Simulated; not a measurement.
Relaxed candidate structures of TePb:

A. Fm-3m (No. 225), cF8, rock salt type; a = b = c = 6.536 Å, α = β = γ = 90.00°; Pb 4a (0.000, 0.000, 0.000); Te 4b (0.500, 0.500, 0.500)

B. F-43m (No. 216), cF8, zinc blende type; a = 7.287 Å, b = 7.287 Å, c = 7.287 Å, α = 90.00°, β = 90.00°, γ = 90.00°; Te 4c (0.250, 0.250, 0.250); Pb 4a (0.000, 0.000, 0.000)

C. P3m1 (No. 156), hP2; a = b = 4.4248 Å, c = 4.5021 Å, α = β = 90.00°, γ = 120.00°; Pb 1b (0.333, 0.667, 0.060); Te 1a (0.000, 0.000, 0.439)

**Question.** Rank these by energy per atom (lowest first), as r2SCAN (plane waves to 500 eV, PAW, scalar-relativistic) gives it.

**Answer.** A (reference, the lowest among the structures calculated here), C (+98 meV/atom), B (+247 meV/atom)

**Question.** Give each candidate's band gap.

**Answer.** No candidate is metallic. A: 1.10 eV (no spin-orbit coupling); B: 0.76 eV (no spin-orbit coupling); C: 0.51 eV (no spin-orbit coupling).

Each run could gain symmetry but not lose that of its start, so entries can be saddle points. From databases, or of a type measured for this composition: Fm-3m, cF8, rock salt type; the others are generated cells (placed on structure types, drawn at random, substituted or restacked) that were not matched to a known phase here. Energies are at zero temperature and pressure, without zero-point motion. No spin polarisation in the result. Without spin-orbit coupling the bands of the heavy element are not split, so the gap can be far off. The gap of A is also likely too large: its Γ-centred 9 × 9 × 9 k-mesh has no point at L, where rock salt PbTe has its band edges.
